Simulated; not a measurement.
**Magnetic orders of MnCo**

These are results of DFT r2SCAN, scalar-relativistic, plane waves, PAW, not measurements.

```
Mn Co
1.0
     2.85360    0.00000    0.00000
     0.00000    2.85360    0.00000
     0.00000    0.00000    2.85360
Mn Co
1 1
Cartesian
  0.0000 0.0000 0.0000
  1.4268 1.4268 1.4268
```

The plane-wave cutoff is 500 eV. The Γ-centred k-mesh is 14×14×14 and the occupation rule is Gaussian smearing, 0.1 eV. The list of starting moments (μB, in atom order) is 4 3. The check for lower electronic states after the SCF is off.

All runs keep this geometry, which isn't relaxed for the lowest state (largest force there 0.000 eV/Å, pressure -2.6 GPa) and needn't be a stable compound; relaxing each order would shift the differences by some 100 meV/atom, going by the pressures and a bulk modulus of about 150 GPa. Signs run over the atoms with starting moments. r2SCAN tends to overstate moments in metals, so a weak moment here may be absent in the real material. Site moments are spin moments in atom-centred spheres that scale with the neighbour distance. The states are those that the runs reached from these starts; a lower one can exist.

Q: Starts tried: no spin; ferromagnetic; ferrimagnetic in the cell, signs +-. Which state comes out lowest, and what are the moments?

A: The lowest state is ferromagnetic, reached from the start “ferromagnetic” and the start “ferrimagnetic in the cell, signs +-”, with site moments (μB) Mn +3.05, Co +1.13.

```
                              start ends energy above lowest (meV/atom) site moments (μB) gap on mesh (eV) P (GPa)
                            no spin non-magnetic                            1019      none over 0.05             metal    -24.8
                      ferromagnetic ferromagnetic                            0.00  Mn +3.05, Co +1.13             metal     -2.6
ferrimagnetic in the cell, signs +-  ferromagnetic                            0.00  Mn +3.05, Co +1.13             metal     -2.6
```

Cost: 3 runs of about 3.5 core-minutes in all, on Arm Neoverse V2 (shared hosts).